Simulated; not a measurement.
Al$_{2}$O$_{3}$:
```cif
data_Al12O18
_chemical_formula_sum 'Al12 O18'
_space_group_name_H-M_alt 'R-3c :H'
_space_group_IT_number 167
_space_group_name_Hall '-R 3 2"c'
_cell_length_a 4.75255
_cell_length_b 4.75255
_cell_length_c 12.97924
_cell_angle_alpha 90.000
_cell_angle_beta 90.000
_cell_angle_gamma 120.000
loop_
_atom_site_label
_atom_site_type_symbol
_atom_site_symmetry_multiplicity
_atom_site_Wyckoff_symbol
_atom_site_fract_x
_atom_site_fract_y
_atom_site_fract_z
_atom_site_occupancy
Al1 Al 12 c 0.00000 0.00000 0.14818 1
O1 O 18 e 0.30622 0.30622 0.75000 1
```
(The calculation used a cell of 10 atoms; values per cell refer to that cell.)

Relaxed at zero pressure with HSE06 (plane waves, PAW).

Problem. The volume is raised by 3 % and shape and atoms relax at that volume. What pressure results, and how do the axes share the change?

Solution. -7.2 GPa; a 1.0 %, b 1.0 %, c 1.1 %; the energy rises by 6 meV/atom.

Problem. The gap sampled on the k-mesh is 8.16 eV before. And after?

Solution. 7.78 eV.

Problem. Give the new structure.

Solution. 
Space group R-3c, hexagonal axes (No. 167); a = b = 4.798 Å, c = 13.117 Å, α = β = 90.00°, γ = 120.00°

| atom | site | symmetry | x | y | z |
|---|---|---|---|---|---|
| Al | 12c | 3. | 0.0000 | 0.0000 | 0.1481 |
| O | 18e | .2 | 0.3059 | 0.3059 | 0.7500 |

The phase is kept; no other phase was compared at this pressure.

The cell was relaxed with HSE06 under the symmetry of its start.

Potentials: the later of the program's two PAW sets.
